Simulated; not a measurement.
TiPbO3 (cubic perovskite)

```
CELL_PARAMETERS angstrom
      3.96654     0.00000     0.00000
      0.00000     3.96654     0.00000
      0.00000     0.00000     3.96654
ATOMIC_POSITIONS crystal
  Pb 0.00000 0.00000 0.00000
  Ti 0.50000 0.50000 0.50000
  O  0.00000 0.50000 0.50000
  O  0.50000 0.50000 0.00000
  O  0.50000 0.00000 0.50000
```

Grid over V/V₀ and (c/a)/(c/a)₀, subscript 0 meaning the relaxed cell; the conventional c axis lies along z; no internal relaxation.

Method: PBE (plane waves to 420 eV, PAW, scalar-relativistic). k mesh 8×8×8 (Γ-centred), Fermi-Dirac smearing 0.05 eV. Stress and pressure are positive under compression. Spin-orbit coupling is left out, though Pb is heavy. The PAW data are the program's earlier set. This is a high-temperature form of TiPbO3. TiPbO3 is run without spin polarisation. TiPbO3 was relaxed with its symmetry unable to fall.

At one point of the scan the stress tensor (GPa) is:

```
    3.3      0.0      0.0
    0.0      3.3      0.0
    0.0      0.0    -10.9
```

**Question.** Which point is it?
(A) V/V₀ = 1.080, (c/a)/(c/a)₀ = 1.120
(B) V/V₀ = 1.027, (c/a)/(c/a)₀ = 1.120
(C) V/V₀ = 0.920, (c/a)/(c/a)₀ = 1.120
(D) V/V₀ = 0.973, (c/a)/(c/a)₀ = 1.120

**Answer.** B, V/V₀ = 1.027, (c/a)/(c/a)₀ = 1.120

(Under strain, the slope of the energy per volume gives the stress and its curvature an elastic modulus.)
